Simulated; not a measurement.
MoAs₄Ge₂:
```xyz
7
Lattice="3.6883 0.0000 0.0000 -1.8441 3.1941 0.0000 0.0000 0.0000 47.0000" Properties=species:S:1:pos:R:3 pbc="T T F"
As     0.0000     2.1294    18.4109
Ge     1.8441     1.0647    19.5880
As     1.8441     1.0647    22.0340
Mo     0.0000     0.0000    23.5000
As     1.8441     1.0647    24.9660
Ge     1.8441     1.0647    27.4120
As     0.0000     2.1294    28.5891
```
The layer is periodic in x and y and isolated along z.

Relaxed with PBE.

**Question.** All from PBE (plane waves, PAW), unless another level is named. Give the gap with spin–orbit coupling.

**Answer.** 0.42 eV.

**Question.** Predict the electron effective mass with spin–orbit coupling, in the valley at K.

**Answer.** 0.54 mₑ.

**Question.** Give the ionisation potential (Kohn–Sham).

**Answer.** 4.96 eV.

**Question.** Next, the electron affinity (Kohn–Sham)?

**Answer.** 4.50 eV.

**Question.** Give the hole effective mass with spin–orbit coupling, in the valley on the K–Γ line, 93 % of the way from K.

**Answer.** 1.1 along x, 1.7 along y (mₑ).

Space group P-6m2 (MA2Z4 (prismatic core, outer Z over the empty site)-type). The layer was typed in or built on a layer type; whether it exists free-standing was not checked. The cell was relaxed with PBE under the symmetry of its start; whether a distortion lowers the energy is not shown. The run is not spin-polarised. Spin–orbit coupling is left out wherever it is not named.

Potentials: the later of the program's two PAW sets.
